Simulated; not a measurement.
hypothetical Nb (diamond)

```
CELL_PARAMETERS angstrom
      0.00000     2.95268     2.95268
      2.95268     0.00000     2.95268
      2.95268     2.95268     0.00000
ATOMIC_POSITIONS crystal
  Nb 0.25000 0.25000 0.25000
  Nb 0.00000 0.00000 0.00000
```

This relaxed cell (volume V₀) is scaled evenly in all directions, its shape held. Symmetry pins the atoms to their sites.

Calculation: PBE (plane waves to 420 eV, PAW, scalar-relativistic). k mesh 14×14×14 (Γ-centred), Fermi-Dirac smearing 0.05 eV. E stands for the smeared free energy. Compression counts positive. Nb is run without spin polarisation. Nb was placed on the diamond prototype; in this space group it isn't among the measured cells at hand, so it is a hypothetical phase, unless it forms under other conditions; the measured ambient cells at hand have space group No. 229. Nb was relaxed with its symmetry unable to fall. The zero of ΔE is the relaxed starting cell. The last digit holds for this mesh only.

```json
[
 {"V (Å³/atom)": "24.198", "ΔE (meV/atom)": "21.6"},
 {"V (Å³/atom)": "24.507", "ΔE (meV/atom)": "13.5"},
 {"V (Å³/atom)": "24.816", "ΔE (meV/atom)": "7.4"},
 {"V (Å³/atom)": "25.125", "ΔE (meV/atom)": "withheld"},
 {"V (Å³/atom)": "25.434", "ΔE (meV/atom)": "0.8"},
 {"V (Å³/atom)": "25.742", "ΔE (meV/atom)": "0.0"},
 {"V (Å³/atom)": "26.051", "ΔE (meV/atom)": "0.7"},
 {"V (Å³/atom)": "26.360", "ΔE (meV/atom)": "2.9"},
 {"V (Å³/atom)": "26.669", "ΔE (meV/atom)": "6.5"},
 {"V (Å³/atom)": "26.978", "ΔE (meV/atom)": "11.3"},
 {"V (Å³/atom)": "27.287", "ΔE (meV/atom)": "17.3"}
]
```

Task: Fit a third-order Birch-Murnaghan form (E₀, V₀, B₀, B₀′ free) to the given rows and predict ΔE at V = 25.125.

Result: Least squares on the 10 given rows: ΔE = E₀ + (9V₀B₀/16)·y²·[2 + (B₀′ − 4)y], y = (V₀/V)^(2/3) − 1, with V₀ = 25.744 Å³/atom, B₀ = 66.69 GPa (160.2 GPa = 1 eV/Å³; the term in eV is multiplied by 1000), B₀′ = 4.45, E₀ = -0.02 meV/atom; root-mean-square residual 0.02 meV/atom. At 25.125 the fit gives 3.2 meV/atom; the calculation gives 3.2 meV/atom, the same to the digits shown. For the pressure the fit gives 1.7 GPa against the computed 1.7 GPa.

(A scan under strain: stresses follow from slopes of the energy per volume, elastic moduli from its curvatures.)
